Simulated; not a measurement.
A run. Input:

Input:
```yaml
crystal:
  lattice:
    - [3.1207694402, 0.0, 0.0]
    - [-1.5603847201, 2.7026656146, 0.0]
    - [0.0, 0.0, 4.9387919742]
  atoms:
    - { symbol: Hf, position: [0.3333333333, 0.6666666667, 0.25] }
    - { symbol: Hf, position: [0.6666666667, 0.3333333333, 0.75] }
kpoints:
  mp_grid: { grid: [15, 15, 8] }
  band_path:
    path:
      - [[0.0, 0.0, 0.0], [0.5, 0.0, 0.0], [0.3333333333, 0.3333333333, 0.0], [0.0, 0.0, 0.0], [0.0, 0.0, 0.5], [0.5, 0.0, 0.5], [0.3333333333, 0.3333333333, 0.5], [0.0, 0.0, 0.5]]  # Γ-M-K-Γ-A-L-H-A
      - [[0.5, 0.0, 0.5], [0.5, 0.0, 0.0]]  # L-M
      - [[0.3333333333, 0.3333333333, 0.5], [0.3333333333, 0.3333333333, 0.0]]  # H-K
    npoints: 12
basis: { xc_grid: 2 }
hamiltonian:
  xc: lda
  pseudopotentials: { paw: { folder: ./paw }, kind: paw }
scf:
  n_extra_bands: 8
  convergence: { dr2_threshold: 0.0000000001 }
  occupations: { method: gaussian, width: 0.1 }
checkpoint: { write: metal.run }
output:
  forces: true
  stress: true
  eigenvalues: true
  cutoff_correction: 700 eV
  dos:
    e_range: [-15.0, 12.0]
    de: 0.05
    nscf_kmesh: { grid: [23, 23, 13] }
    projected: { site_lists: { cell: [Hf] } }
```

Output (shortened):

```
Pseudopotential: Hf, paw, valence charge 26
Functional definition: SPW92
Crystal: 2 atoms, lattice volume = 41.656 Å³
Basis set: ecut = 420 eV, 809 PW (Γ), exchange–correlation on 48×48×72 points (8 copies of the dense FFT grid, shifted against one another)
Bands: 34, of which v1, the nominal top of the filled ones, is band 26 counted from 1 (25 counted from 0)
Symmetry: 24 space group operations
Space group: P63/mmc (ITA 194), of the structure as read, at distance tolerance 3.5e-5 Å
k-points: 135 of 1800
SCF iter   1: F=—  HF=-30955.210234 eV  |F-HF|=—  |Δ(HF+E_count)|=         —  Δρ=3.41e-2  dr2=5.65e-1  ethr=3.10e-3  ⟨swp⟩=5.6  Hψ=16350  notcnv=0  defer=35
preconditioner: auto → Kerker (q_TF=auto, 2.831 Å⁻¹)
SCF iter   2: F=—  HF=-30955.079213 eV  |F-HF|=—  |Δ(HF+E_count)|=   1.31e-1  Δρ=2.12e-2  dr2=2.20e-1  ethr=1.09e-3  ⟨swp⟩=2.5  Hψ=7422  notcnv=0  defer=301
SCF iter   3: F=—  HF=-30955.025870 eV  |F-HF|=—  |Δ(HF+E_count)|=   5.33e-2  Δρ=8.09e-3  dr2=3.14e-2  ethr=4.22e-4  ⟨swp⟩=2.0  Hψ=7592  notcnv=0  defer=301
SCF iter   4: F=—  HF=-30954.988970 eV  |F-HF|=—  |Δ(HF+E_count)|=   3.69e-2  Δρ=3.16e-3  dr2=2.05e-3  ethr=6.04e-5  ⟨swp⟩=2.0  Hψ=8621  notcnv=0  defer=301
SCF iter   5: F=—  HF=-30954.989898 eV  |F-HF|=—  |Δ(HF+E_count)|=   9.28e-4  Δρ=6.67e-4  dr2=1.75e-4  ethr=3.94e-6  ⟨swp⟩=2.7  Hψ=6817  notcnv=0  defer=301
SCF iter   6: F=—  HF=-30954.990038 eV  |F-HF|=—  |Δ(HF+E_count)|=   1.40e-4  Δρ=1.35e-4  dr2=6.57e-6  ethr=3.37e-7  ⟨swp⟩=2.1  Hψ=7863  notcnv=0  defer=301
SCF iter   7: F=—  HF=-30954.990046 eV  |F-HF|=—  |Δ(HF+E_count)|=   7.55e-6  Δρ=2.96e-5  dr2=3.94e-7  ethr=1.26e-8  ⟨swp⟩=2.1  Hψ=7846  notcnv=0  defer=301
SCF iter   8: F=—  HF=-30954.990049 eV  |F-HF|=—  |Δ(HF+E_count)|=   2.97e-6  Δρ=5.52e-6  dr2=1.40e-8  ethr=7.57e-10  ⟨swp⟩=2.2  Hψ=5941  notcnv=0  defer=301
SCF iter  10: F=-30954.990049 eV  HF=-30954.990049 eV  |F-HF|=1.09e-11  |Δ(HF+E_count)|=  1.46e-11  Δρ=2.16e-7  dr2=1.48e-11  ethr=1.00e-12  ⟨swp⟩=11.7  Hψ=23268  notcnv=0
SCF 1 converged in 10 iterations: F = -30954.990049 eV  dr2 = 1.48e-11
NSCF: frozen V_eff on 111 k-points
NSCF: frozen V_eff on 392 k-points
SCF converged after 10 iterations
Free energy (F): -30954.990049 eV
Harris-Foulkes:  -30954.990049 eV  (|F-HF|=1.09e-11)
Internal energy: -30954.982387 eV  (E = F + TS)
E sigma→0 (E₀):  -30954.986218 eV
Entropy (-TS):   -0.007662 eV (-3.831 meV/atom)
Estimated correction to a cutoff of 700 eV: -0.002122 eV
Fermi energy:    19.309544 eV
--- Per-component energies (eV) ---
  E_band       = 46.500190
  E_kinetic    = 825.002166
  E_local      = -12268.908598  (includes V_loc(G=0)·N_el)
  E_nonlocal   = 142.818424
  E_hartree    = 5996.418517
  E_xc         = -530.972051
  E_vxc        = -512.680882  (∫ρ·V_xc dr)
  E_paw        = -14907.600894  (= ΣΔE_a)
  E_vpaw       = -132.568152  (= ΣTr[D̂ρ^β])
  E_aug_tail   = 0.000227  (compensation charges beyond the density's cutoff)
  E_ewald      = -10216.654354
  E_core_change = 4.914176  (= ΣΔE_core)
  E_smearing   = -0.007662  (= −TS)
  E_closure    =  0.000000  (closes the sum)
  Σ components = -30954.990049   (vs F -30954.990049, Δ=0.00e0)
  [band-id]    e_kinetic+e_local+e_nonlocal+2·e_hartree+e_vxc+e_vpaw+e_augmentation_tail = 46.500219   (vs E_band 46.500190, Δ=2.94e-5)
--- Forces (eV/Å), atoms counted from 1 ---
  atom   1  Hf     0.00000000     0.00000000     0.00000000
  atom   2  Hf     0.00000000     0.00000000     0.00000000
  max |Σ_I F_I| component: 3.70e-17 eV/Å
--- Stress (GPa, compression-positive) ---
        0.004942       0.000000       0.000000
        0.000000       0.004942       0.000000
        0.000000       0.000000      -0.000713
  P = ⅓ Tr σ = 0.0031 GPa (0.031 kbar)
--- Band table (eV; the first three rows and the last of 135) ---
  k-point 0: bands = ["-42.4802", "-42.3815", "-11.7456", "-10.8030", "-10.8030", "-10.6415", "-10.6415", "-10.6398", "7.5446", "7.5837", "7.5878", "7.5878", "7.5901", "7.5901", "7.5926", "7.6034", "7.6034", "7.6132", "7.6368", "7.6368", "7.6857", "7.6901", …
  k-point 1: bands = ["-42.4765", "-42.3853", "-11.7067", "-10.7969", "-10.7969", "-10.6856", "-10.6477", "-10.6477", "7.5450", "7.5771", "7.5771", "7.5860", "7.5884", "7.5977", "7.5977", "7.6033", "7.6033", "7.6143", "7.6404", "7.6404", "7.6859", "7.6900", …
  k-point 2: bands = ["-42.4659", "-42.3960", "-11.5948", "-10.8141", "-10.7796", "-10.7796", "-10.6654", "-10.6654", "7.5469", "7.5694", "7.5694", "7.5790", "7.5865", "7.5865", "7.5921", "7.6146", "7.6183", "7.6183", "7.6454", "7.6454", "7.6864", "7.6895", …
  k-point 134: bands = ["-42.3744", "-42.3744", "-11.4903", "-11.4903", "-11.2264", "-11.2264", "-10.8126", "-10.8126", "7.5837", "7.5837", "7.5877", "7.5877", "7.5996", "7.5996", "7.6094", "7.6094", "7.6115", "7.6115", "7.6121", "7.6121", "7.6639", "7.6639", …
```

Cost: around 21 core-seconds (rough) on shared cores.

Space group P6_3/mmc (hcp (Mg type)). The LDA relaxation kept the symmetry of its start; of distortions, only those at the zone centre were tested. No spin polarisation was allowed. Scalar-relativistic: spin–orbit coupling is off unless named, which matters more the heavier the elements.

Potentials: the earlier of the program's two PAW sets. The files were generated under PBE; for other functionals the program regenerates the frozen cores, and for LDA and PBEsol the local potential too.

The program is a plane-wave DFT code.
